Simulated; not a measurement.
BaAlHO$_{2}$:
```yaml
crystal:
  lattice:
    - [3.85677, 0.00000, 0.00000]
    - [0.00000, 3.85677, 0.00000]
    - [0.00000, 0.00000, 4.01728]
  atoms:
    - { symbol: Ba, position: [0.50000, 0.50000, 0.50000] }
    - { symbol: Al, position: [0.00000, 0.00000, 0.00000] }
    - { symbol: O, position: [0.50000, 0.00000, 0.00000] }
    - { symbol: O, position: [0.00000, 0.50000, 0.00000] }
    - { symbol: H, position: [0.00000, 0.00000, 0.50000] }
```

This is the PBE-relaxed structure.

Task: All from DFT-PBE with PAW potentials, unless another level is named. Predict the electron effective mass with spin–orbit coupling.

Result: 0.25, 0.44, 0.44 mₑ (principal values).

Task: Predict the hole effective mass.

Result: 0.69, 0.69, 21 mₑ (principal values).

Task: Give the gap with spin–orbit coupling.

Result: 2.41 eV.

Task: Next, the valence-band maximum?

Result: at A.

Space group P4/mmm. The start of the workflow was typed in or built on a structure type; neither database checked (COD, Materials Project) lists it. Whether it is the stable phase at ambient conditions was not checked. Symmetry was held in the PBE relaxation; its stability against distortions is not shown here. Scalar-relativistic: spin–orbit coupling is off unless named, which matters more the heavier the elements.

Potentials: the earlier of the program's two PAW sets.
